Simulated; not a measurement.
A generated cell, not matched to a known phase here, of TaSe₂: P4₂/mnm (No. 136), tP6, rutile type; a = 6.367 Å, b = 6.367 Å, c = 3.486 Å, α = 90.00°, β = 90.00°, γ = 90.00°; Ta 2a (0.000, 0.000, 0.000); Se 4g (0.207, 0.207, 0.500). Calculation: PBE (plane waves to 420 eV, PAW, scalar-relativistic). Element references, the lowest calculated here: Ta (Im-3m), Se (P3₁21).

Problem. Estimate the formation energy of this P4₂/mnm form of TaSe2 from the elements that PBE returns for this input.

Solution. -0.59 eV/atom.

A lower structure of this composition may exist. Known forms of TaSe2 include space group No. 164.

Static energies, no anion corrections, no zero-point energy. Values are rounded to 0.01 eV/atom. Not shown to be the ambient phase of their composition (a lower form may be missing, and a cell relaxed within its start's symmetry can be a saddle point): TaSe2 (P4₂/mnm). Spin-orbit coupling is missing from these energies, which matters for elements this heavy. The compounds carry no spin polarisation.
